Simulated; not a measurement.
HfGeO3 in space group P4mm (No. 99; Hf on 1b, Ge on 1a, O on 2c, O on 1b), PBEsol (plane waves, PAW), all energies at zero smearing, with the estimated change up to a 700 eV cutoff added, with one set of potentials and settings (totals compare only within such a set). Cell of 5 atoms (1 Hf, 1 Ge, 3 O): -21538.833 eV.

```json
[
 {"element": "Hf", "reference phase": "P6_3/mmc, 2 atoms in the cell", "E (eV/atom)": "-15598.8041"},
 {"element": "Ge", "reference phase": "Fd-3m, 2 atoms in the cell", "E (eV/atom)": "-4253.5039"},
 {"element": "O", "reference phase": "C2/m, 4 atoms in the cell, spin-polarised", "E (eV/atom)": "-558.3609"}
]
```

Formation energy per atom, worked out: (-21538.833 − 1×(-15598.8041) − 1×(-4253.5039) − 3×(-558.3609))/5 = -2.288 eV/atom (-221 kJ per mol of atoms), at 0 K, without zero-point energy or fitted corrections.

The start of the workflow was typed in or built on a structure type; neither database checked (COD, Materials Project) lists it. Whether it is the stable phase at ambient conditions was not checked. The PBEsol relaxation kept the symmetry of its start; its stability against distortions is not shown here. No spin polarisation was allowed. The references are the lowest solids computed at this level, not always the standard phases (solids in place of the gases). Spin–orbit coupling is left out wherever it is not named.

Potentials: the earlier of the program's two PAW sets. The files were generated under PBE; for other functionals the program regenerates the frozen cores, and for LDA and PBEsol the local potential too.
